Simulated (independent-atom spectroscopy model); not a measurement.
Model calculation of the angle-resolved photoelectron peak ratio of a uniform film on a substrate, with effective attenuation lengths from TPP-2M inelastic mean free paths (nominal band gaps) corrected for elastic scattering by the single-scattering albedo, Dirac-Hartree-Slater cross sections, magic-angle geometry in the dipole approximation. Angles are from the surface normal. Film TiN (4.9 g/cm³) on Al₂O₃ (3.95 g/cm³), photon energy 1486.7 eV, peaks Ti 2p3/2 (film) and O 1s (substrate).

Attenuation lengths: 1.69 nm for the film peak in the film, 1.58 nm for the substrate peak in the film and 2.06 nm in the substrate.

Task: The model is R = R∞·[1 − exp(−d/(L_f cos θ))]/exp(−d/(L_s cos θ)), with L_f and L_s the lengths of the film and substrate peaks in the film, and R∞ = 0.9776 the ratio of the two bulk signals. How thick is the film?

```
emission angle (°)  film/substrate ratio
                 0                 0.536
                10                 0.546
                20                 0.580
                30                 0.644
                40                 0.757
                45                 0.844
                50                 0.964
                55                  1.14
```

Result: d = 0.72 nm. At normal emission 1 − exp(−d/L_f) = 0.347 and exp(−d/L_s) = 0.634, which gives R ≈ 0.536.
